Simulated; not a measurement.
Monolayer Ge (P-4m2 in the vacuum cell, 4 atoms; Ge with 3 neighbours) is relaxed with the unnamed program at the PBE level (PAW). What in-plane lattice and thickness result?

a = 5.786 Å; 0.41 Å between the outermost nuclei.

Electronic character: metallic. Work function: 4.61 eV.

The layer was typed in or built on a layer type; whether it exists free-standing was not checked. The cell was relaxed with PBE under the symmetry of its start; its stability against distortions is not shown here.

Potentials: the later of the program's two PAW sets.
